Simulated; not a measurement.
A starting guess for Y₂Ge:

```yaml
crystal:
  lattice:
    - [5.07355, 0.00000, 0.00000]
    - [0.00000, 5.07355, 0.00000]
    - [0.00000, 0.00000, 7.74145]
  atoms:
    - { symbol: Y, position: [0.00000, 0.00000, 0.00000] }
    - { symbol: Y, position: [0.50000, 0.50000, 0.00000] }
    - { symbol: Y, position: [0.50000, 0.00000, 0.27000] }
    - { symbol: Y, position: [0.00000, 0.50000, 0.73000] }
    - { symbol: Ge, position: [0.50000, 0.00000, 0.70000] }
    - { symbol: Ge, position: [0.00000, 0.50000, 0.30000] }
```

What pressure and largest force component does DFT-PBE with PAW potentials find here?

-4.4 GPa and 3.05 eV/Å.

Cell and atoms are relaxed under the start's symmetry. What changes?

The volume shrinks by 22.2 % and the energy changes by -755 meV/atom; space group P4/nmm. Structure at the end of this first relaxation, on a coarse k-mesh:
```yaml
crystal:
  lattice:
    - [4.37453, 0.00000, 0.00000]
    - [0.00000, 4.37453, 0.00000]
    - [0.00000, 0.00000, 8.10145]
  atoms:
    - { symbol: Y, position: [0.00000, 0.00000, 0.00000] }
    - { symbol: Y, position: [0.50000, 0.50000, 0.00000] }
    - { symbol: Y, position: [0.50000, 0.00000, 0.35623] }
    - { symbol: Y, position: [0.00000, 0.50000, 0.64377] }
    - { symbol: Ge, position: [0.50000, 0.00000, 0.72370] }
    - { symbol: Ge, position: [0.00000, 0.50000, 0.27630] }
```

The cell is a constructed one: a structure type filled with these elements; neither database checked (COD, Materials Project) lists it. Whether it is the stable phase at ambient conditions was not checked. The cell was relaxed with PBE under the symmetry of its start; its stability against distortions is not shown here. The run is not spin-polarised.

Potentials: the later of the program's two PAW sets.
